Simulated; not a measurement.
Values for one crystal, relaxed and computed with PBE in a plane-wave PAW code; other levels are named.

```yaml
volume_per_atom: 12.13 Å³
electronic_character: metallic (no gap)
Pressure derivative B′: 4.0
Formation energy from the elements (no fitted shifts): -0.58 eV/atom
Density of states at the Fermi level: 0.11 states/eV per atom (mean over ±0.08 eV)
Bulk modulus (Birch–Murnaghan fit): 193 GPa
```

Task: Which of these materials gives this?
(A) TiC, P6_3/mmc (Ti on 2c, C on 2d)
(B) SiSe2, P6_3/mmc (Si on 2c, Se on 4f)
(C) TiSi, NiAs type
(D) ReSe2, P6_3/mmc (Re on 2c, Se on 4f)

Result: A, TiC, P6_3/mmc (Ti on 2c, C on 2d)

The start of the workflow was typed in or built on a structure type; neither database checked (COD, Materials Project) lists it. It is not the phase usual at ambient conditions (space group No. 225). Symmetry was held in the PBE relaxation; its stability against distortions is not shown here. The run is not spin-polarised. The volume moved by -15 % from the start of the relaxation. The references are the lowest solids computed at this level, not always the standard phases.

Potentials: the later of the program's two PAW sets.
